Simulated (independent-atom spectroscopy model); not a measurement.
# X-ray reflectivity of MoS₂ / MgO

Calculated: specular X-ray reflectivity by Parratt recursion with Névot-Croce roughness and Henke factors; no beam divergence or background; θ is the grazing angle of incidence, not 2θ. Photon energy 8047.8 eV; layers from the top.

| layer | density (g/cm³) | thickness (nm) | roughness of its top (nm) |
| --- | --- | --- | --- |
| MoS₂ | 4.77 | 11.3 | 0.94 |
| MgO | 3.58 | substrate | 0.59 |

(θ (°), log₁₀ R): (0.100, -0.02), (0.150, -0.03), (0.200, -0.04), (0.250, -0.07), (0.300, -0.39), (0.350, -0.79), (0.400, -1.26), (0.450, -1.81), (0.500, -2.26), (0.550, -2.38), (0.600, -2.41), (0.650, -2.51), (0.700, -2.71), (0.750, -3.02), (0.800, -3.42), (0.850, -3.74), (0.900, -3.77), (0.950, -3.71), (1.000, -3.73), (1.050, -3.87), (1.100, -4.13), (1.150, -4.53), (1.200, -5.04), (1.250, -5.19), (1.300, -4.98), (1.350, -4.88), (1.400, -4.93), (1.450, -5.12), (1.500, -5.46), (1.550, -6.08), (1.600, -7.29), (1.650, -6.49), (1.700, -6.10), (1.750, -6.01), (1.800, -6.10), (1.850, -6.33), (1.900, -6.74), (1.950, -7.42), (2.000, -7.79), (2.050, -7.32), (2.100, -7.12), (2.150, -7.11), (2.200, -7.23), (2.250, -7.46), (2.300, -7.77), (2.350, -8.05), (2.400, -8.13), (2.450, -8.09), (2.500, -8.08), (2.550, -8.15)

The reflectivity stays below one half from 0.3° on. Away from its ends the grid shows 5 minima deeper than 0.02 in log₁₀ R, and log₁₀ R is -8.1 at 2.55°.
